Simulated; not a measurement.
Input:

Input:
```yaml
crystal:
  lattice:
    - [1.4607026103, 0.8433370452, 5.5420384962]
    - [-1.4607026103, 0.8433370452, 5.5420384962]
    - [0.0, -1.6866740905, 5.5420384962]
  atoms:
    - { symbol: Cd, position: [0.0, 0.0, 0.0] }
    - { symbol: Si, position: [0.5, 0.5, 0.5] }
    - { symbol: N, position: [0.7744693893, 0.7744693893, 0.7744693893] }
    - { symbol: N, position: [0.2255306107, 0.2255306107, 0.2255306107] }
kpoints:
  mp_grid: { grid: [11, 11, 11] }
basis: { xc_grid: 2 }
hamiltonian:
  xc: pbe
  pseudopotentials: { paw: { folder: ./paw }, kind: paw }
scf:
  occupations: { method: gaussian, width: 0.01 }
relax:
  f_tol: 0.01
  max_steps: 60
  cell: { stress_tol: 0.03 }
output: { eigenvalues: true }
```

Output (shortened):

```
basis.fft_grid_basis auto: the FFT boxes are laid along the combinations [[1, 0, -1], [0, 1, -1], [0, 0, 1]] of the cell's own vectors, 2.921, 2.921 and 5.793 …
Pseudopotential: Cd, paw, valence charge 20
Pseudopotential: Si, paw, valence charge 4
Pseudopotential: N, paw, valence charge 5
Functional definition: PBE
Crystal: 4 atoms, lattice volume = 40.962 Å³
Basis set: ecut = 420 eV, 793 PW (Γ), FFT grids on a1−a3, a2−a3, a3, exchange–correlation on 40×40×80 points (8 copies of the dense FFT grid, shifted against one another)
Bands: 21, of which v1, the nominal top of the filled ones, is band 17 counted from 1 (16 counted from 0)
Symmetry: 12 space group operations
Space group: R-3m (ITA 166), of the structure as read, at distance tolerance 3.4e-5 Å
k-points: 146 of 1331
SCF iter   1: F=—  HF=-9659.590506 eV  |F-HF|=—  |Δ(HF+E_count)|=         —  Δρ=8.87e-2  dr2=3.32e0  ethr=3.10e-3  ⟨swp⟩=6.0  Hψ=14038  notcnv=0
preconditioner: auto → none
SCF iter   2: F=—  HF=-9658.671493 eV  |F-HF|=—  |Δ(HF+E_count)|=   9.19e-1  Δρ=3.21e-2  dr2=3.44e-1  ethr=3.10e-3  ⟨swp⟩=3.0  Hψ=7079  notcnv=0
SCF iter   3: F=—  HF=-9658.624207 eV  |F-HF|=—  |Δ(HF+E_count)|=   4.73e-2  Δρ=1.42e-2  dr2=4.43e-2  ethr=1.01e-3  ⟨swp⟩=3.0  Hψ=5893  notcnv=0
SCF iter   4: F=—  HF=-9658.625403 eV  |F-HF|=—  |Δ(HF+E_count)|=   1.20e-3  Δρ=3.70e-3  dr2=3.78e-3  ethr=1.30e-4  ⟨swp⟩=2.5  Hψ=4893  notcnv=0
SCF iter   5: F=—  HF=-9658.625714 eV  |F-HF|=—  |Δ(HF+E_count)|=   3.11e-4  Δρ=5.75e-4  dr2=1.63e-4  ethr=1.11e-5  ⟨swp⟩=2.3  Hψ=4509  notcnv=0
SCF iter   6: F=—  HF=-9658.625673 eV  |F-HF|=—  |Δ(HF+E_count)|=   4.05e-5  Δρ=1.40e-4  dr2=2.74e-6  ethr=4.81e-7  ⟨swp⟩=2.0  Hψ=4690  notcnv=0
SCF iter   7: F=—  HF=-9658.625712 eV  |F-HF|=—  |Δ(HF+E_count)|=   3.86e-5  Δρ=2.67e-5  dr2=9.34e-8  ethr=2.94e-10  ⟨swp⟩=4.2  Hψ=14292  notcnv=0
SCF iter   8: F=-9658.625712 eV  HF=-9658.625712 eV  |F-HF|=4.22e-10  |Δ(HF+E_count)|=   6.93e-8  Δρ=1.74e-6  dr2=4.90e-10  ethr=2.75e-10  ⟨swp⟩=2.4  Hψ=11011  notcnv=0
SCF 1 converged in 8 iterations: F = -9658.625712 eV  dr2 = 4.90e-10
relax step   1: F+E_penalty+E_count = -9658.62571212 eV  Δ(F+E_penalty+E_count) = +0.000e0 eV  max|allowed force component| = 5.264e-4 eV/Å  Δτ_max = 0.0000 Å  P = +0.008 GPa  Ω = 40.962 Å³  (8 SCF iters, dr2 threshold 1.00e-7 eV, accepted)
Crystal: 4 atoms, lattice volume = 40.962 Å³
iter 1 solved again at ethr=1.25e-7 eV; its pass at ethr=3.10e-3 eV (dr2=4.26e-5 eV) is discarded
SCF iter   1: F=—  HF=-9658.625665 eV  |F-HF|=—  |Δ(HF+E_count)|=         —  Δρ=2.20e-6  dr2=1.43e-9  ethr=1.25e-7  ⟨swp⟩=3.0  Hψ=23256  notcnv=0
preconditioner: auto → none
SCF iter   2: F=—  HF=-9658.625712 eV  |F-HF|=—  |Δ(HF+E_count)|=   4.74e-5  Δρ=1.19e-6  dr2=7.68e-10  ethr=4.22e-12  ⟨swp⟩=3.1  Hψ=6749  notcnv=0
SCF iter   3: F=—  HF=-9658.625712 eV  |F-HF|=—  |Δ(HF+E_count)|=  7.82e-11  Δρ=7.63e-7  dr2=9.69e-11  ethr=2.26e-12  ⟨swp⟩=2.0  Hψ=3780  notcnv=0
iter 4 did not close the SCF: its close was put off for the readings that it lacked (scf_convergence_deferred on its scf_iter line)
SCF iter   4: F=-9658.625712 eV  HF=-9658.625712 eV  |F-HF|=5.46e-12  |Δ(HF+E_count)|=  1.06e-10  Δρ=1.90e-7  dr2=1.26e-11  ethr=1.00e-12  ⟨swp⟩=2.1  Hψ=3750  notcnv=0
iter 5 did not close the SCF: its close was put off for the readings that it lacked (scf_convergence_deferred on its scf_iter line)
SCF iter   5: F=-9658.625712 eV  HF=-9658.625712 eV  |F-HF|=3.64e-12  |Δ(HF+E_count)|=    0.00e0  Δρ=9.05e-8  dr2=3.69e-12  ethr=1.00e-12  ⟨swp⟩=1.0  Hψ=3066  notcnv=0
iter 6 did not close the SCF: its close was put off for the readings that it lacked (scf_convergence_deferred on its scf_iter line)
SCF iter   6: F=-9658.625712 eV  HF=-9658.625712 eV  |F-HF|=0.00e0  |Δ(HF+E_count)|=    0.00e0  Δρ=4.98e-8  dr2=9.13e-13  ethr=1.00e-12  ⟨swp⟩=1.0  Hψ=3066  notcnv=0
iter 7 did not close the SCF: its close was put off for the readings that it lacked (scf_convergence_deferred on its scf_iter line)
SCF iter   7: F=-9658.625712 eV  HF=-9658.625712 eV  |F-HF|=5.46e-12  |Δ(HF+E_count)|=  1.82e-12  Δρ=1.74e-8  dr2=9.60e-14  ethr=1.00e-12  ⟨swp⟩=1.0  Hψ=3066  notcnv=0
SCF iter   8: F=-9658.625712 eV  HF=-9658.625712 eV  |F-HF|=3.64e-12  |Δ(HF+E_count)|=  5.46e-12  Δρ=7.05e-10  dr2=1.63e-16  ethr=1.00e-12  ⟨swp⟩=3.0  Hψ=9533  notcnv=0
SCF 2 converged in 8 iterations: F = -9658.625712 eV  dr2 = 1.63e-16
relax step   2: F+E_penalty+E_count = -9658.62571212 eV  Δ(F+E_penalty+E_count) = -1.273e-10 eV  max|allowed force component| = 5.211e-4 eV/Å  Δτ_max = 0.0000 Å  P = +0.008 GPa  Ω = 40.962 Å³  stress off target by 2.50e-2 GPa  SCF on the basis re-selected at …
basis re-selected at this cell: Δ(F+E_penalty+E_count) = -1.273e-10 eV, ΔP =  0.000 GPa vs the last step
the relaxation is at rest under the 12 symmetry operations that the run kept from its start: a minimum is not shown …
SCF converged after 8 iterations
Stability not checked: this state was not tested for a lower state beside it, because too few of the mixer's solves of this state at the end of the SCF gave a …
Free energy (F): -9658.625712 eV
Harris-Foulkes:  -9658.625712 eV  (|F-HF|=3.64e-12)
Internal energy: -9658.625712 eV  (E = F + TS)
E sigma→0 (E₀):  -9658.625712 eV
Fermi energy:    14.807374 eV
--- Per-component energies (eV) ---
  E_band       = -284.394194
  E_kinetic    = 745.635851
  E_local      = -3596.806971  (includes V_loc(G=0)·N_el)
  E_nonlocal   = 210.943950
  E_hartree    = 1676.754154
  E_xc         = -334.437847
  E_vxc        = -398.341461  (∫ρ·V_xc dr)
  E_paw        = -4866.810104  (= ΣΔE_a)
  E_vpaw       = -599.335986  (= ΣTr[D̂ρ^β])
  E_aug_tail   = 0.002113  (compensation charges beyond the density's cutoff)
  E_ewald      = -3493.906859
  E_smearing   =  0.000000  (= −TS)
  E_closure    = 0.000000  (closes the sum)
  Σ components = -9658.625712   (vs F -9658.625712, Δ=0.00e0)
  [band-id]    e_kinetic+e_local+e_nonlocal+2·e_hartree+e_vxc+e_vpaw+e_augmentation_tail = -284.394195   (vs E_band -284.394194, Δ=-8.39e-7)
--- Forces (eV/Å), atoms counted from 1 ---
  atom   1  Cd     0.00000000     0.00000000     0.00000000
  atom   2  Si     0.00000000     0.00000000     0.00000000
  atom   3  N      0.00000000     0.00000000    -0.00052112
  atom   4  N      0.00000000     0.00000000     0.00052112
  max |Σ_I F_I| component: 0.0 eV/Å
--- Stress (GPa, compression-positive) ---
       -0.000820       0.000000       0.000000
        0.000000      -0.000820       0.000000
        0.000000       0.000000       0.025037
  P = ⅓ Tr σ = 0.0078 GPa (0.078 kbar)
--- Band table (eV; the first three rows and the last of 146) ---
  k-point 0: bands = ["-87.9429", "-49.0367", "-49.0367", "-48.9291", "-3.5968", "0.1246", "4.7920", "5.6062", "5.6062", "6.4625", "6.4625", "6.7241", "12.9864", "13.0671", "13.0671", "13.6155", "13.6155", "15.3025", "19.7703", "21.0253", "23.5478"]
  k-point 1: bands = ["-87.9424", "-49.0422", "-49.0381", "-48.9285", "-3.4483", "0.1895", "4.9310", "5.5671", "5.6929", "6.4072", "6.4378", "6.8373", "11.8586", "12.7417", "12.8154", "13.6079", "13.7284", "15.7882", "20.2432", "20.9939", "23.8290"]
  k-point 2: bands = ["-87.9412", "-49.0569", "-49.0419", "-48.9268", "-3.0126", "0.3703", "5.1260", "5.6102", "5.9326", "6.2355", "6.3715", "7.2420", "10.1573", "11.6110", "12.1904", "13.7268", "13.7682", "16.3509", "20.5545", "21.3803", "24.4614"]
  k-point 145: bands = ["-87.9424", "-49.0422", "-49.0381", "-48.9285", "-3.3021", "-0.2813", "5.1476", "5.5512", "5.6940", "6.3049", "6.4463", "8.9604", "9.4586", "12.3060", "12.5731", "13.3285", "13.8890", "17.8079", "19.7565", "20.9274", "23.1504"]
--- Relaxed structure (1 steps of the walk, 1 accepted, 1 SCFs on fresh bases) ---
  F+E_penalty+E_count = -9658.62571212 eV   max|allowed force component| = 5.211e-4 eV/Å   (the final SCF, on the basis selected at the relaxed cell)
  cell:  # Å, volume = 40.9622 Å³
    - [1.460702610274573, 0.8433370452313468, 5.542038496202536]
    - [-1.460702610274573, 0.8433370452313468, 5.542038496202536]
    - [0.0, -1.686674090512694, 5.542038496194928]
  atoms:
    - { symbol: Cd, position: [0.0, 0.0, 0.0] }
    - { symbol: Si, position: [0.4999999999999999, 0.4999999999999999, 0.4999999999999999] }
    - { symbol: N, position: [0.7744693892999998, 0.7744693892999998, 0.7744693892999996] }
    - { symbol: N, position: [0.2255306106999999, 0.2255306106999999, 0.22553061069999994] }
```

Cost: around 19 core-seconds (rough) on shared cores.

The start of the workflow was typed in or built on a structure type; neither database checked (COD, Materials Project) lists it. Whether it is the stable phase at ambient conditions was not checked. The PBE relaxation kept the symmetry of its start; its stability against distortions is not shown here. Spin–orbit coupling is left out wherever it is not named.

Potentials: the earlier of the program's two PAW sets.

The program is a plane-wave DFT code.
